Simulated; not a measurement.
Rb2CrAgF6 in space group Fm-3m (No. 225; Rb on 8c, Cr on 4a, Ag on 4b, F on 24e) at seven volumes, r²SCAN (plane waves, PAW), atoms relaxed at each in a fixed cubic cell. One row is withheld.

```tsv
V (Å³/atom)	P (GPa)	gap on the k-mesh (eV)
14.518	6.93	3.07
14.997	4.15	3.02
15.475	1.86	2.97
15.954	0.00	2.93
16.433	-1.53	2.88
16.911	?	?
17.390	-3.77	2.78
```

Problem. Fit the shown pressures and predict the withheld one.

Solution. Third-order Birch–Murnaghan: P = (3/2)B₀(x^(7/2) − x^(5/2))[1 + (3/4)(B′ − 4)(x − 1)] with x = (V₀/V)^(2/3). Least squares on the six rows gives V₀ = 15.953 Å³/atom, B₀ = 56.10 GPa, B′ = 5.76. At V = 16.911, x = 0.9619 and P = -2.77 GPa. The run itself gave -2.76 GPa.

Problem. Do the same for the gap.

Solution. A parabola in y = ln(V/V₀) gives E_g = 2.93 + (-1.6)y + (-1)y² eV; at y = 0.0583 that is 2.83 eV. The run gave 2.83 eV.

The first step of the workflow began from a Materials Project structure, measured or hypothetical; the Crystallography Open Database copy checked does not list it. Its standing as an ambient phase is unchecked. The cell was relaxed with r²SCAN under the symmetry of its start; its stability against distortions is not shown here. Spin order of the final state: ferromagnetic, chosen from 3 collinear starts compared on coarse meshes (ties went to the first, and starts can fall back to one state), not a proven ground state. Other orbital occupations within this spin state were not tried. No Hubbard U is applied. Spin–orbit coupling is left out wherever it is not named.

Potentials: the later of the program's two PAW sets.
